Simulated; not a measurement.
Profile along the Ti–O line in TiPbO3 (tetragonal-perovskite type, space group P4mm)

TiPbO₃ (tetragonal-perovskite type, space group P4mm)

```yaml
crystal:
  lattice:
    - [3.86044, 0.00000, 0.00000]
    - [0.00000, 3.86044, 0.00000]
    - [0.00000, 0.00000, 4.26010]
  atoms:
    - { symbol: Ti, position: [0.50000, 0.50000, 0.46587] }
    - { symbol: Pb, position: [0.00000, 0.00000, 0.00599] }
    - { symbol: O, position: [0.50000, 0.50000, 0.87936] }
    - { symbol: O, position: [0.50000, 0.00000, 0.37739] }
    - { symbol: O, position: [0.00000, 0.50000, 0.37739] }
```

Fields along a shortest Ti–O line of a (010) plane (1.76 Å), from Ti to O, interpolated on the slice's grid (step about 0.2 Å). All values below come from PBEsol (plane waves to 420 eV, PAW, scalar-relativistic). k mesh 9×9×8. Inside the PAW spheres the values are not all-electron values, and peaks at nuclei hang on which shells count as valence. Spin-orbit coupling is left out, though Pb is heavy. TiPbO3 is run without spin polarisation. TiPbO3 was relaxed with its symmetry unable to fall.

```csv
distance from Ti (Å),valence electron density (e/Å³),electron localisation function,density of the highest valence band (e/Å³),density of the lowest conduction band (e/Å³)
0.00,10.04,x,0.001,0.002
0.18,9.70,x,0.003,0.011
0.35,7.93,x,0.005,0.027
0.53,4.70,0.55,0.006,0.034
0.70,2.14,0.38,0.007,0.023
0.88,1.23,0.32,0.009,0.008
1.06,1.54,0.62,0.015,0.002
1.23,2.97,0.78,0.025,0.001
1.41,5.27,x,0.029,0.003
1.58,7.12,x,0.020,0.006
1.76,7.66,x,0.007,0.012
```

x: too close to a nucleus for the ELF to mean much. Band densities are of whole bands, smooth part only.

Density on the Ti–O line (1.76 Å) at its density minimum, 0.9 Å from Ti: 1.20 e/Å³. ELF at that point: 0.35. Character of the Ti–O contact (rough rule: ELF there above 0.7 covalent, below 0.2 ionic, polar between): polar, between covalent and ionic.
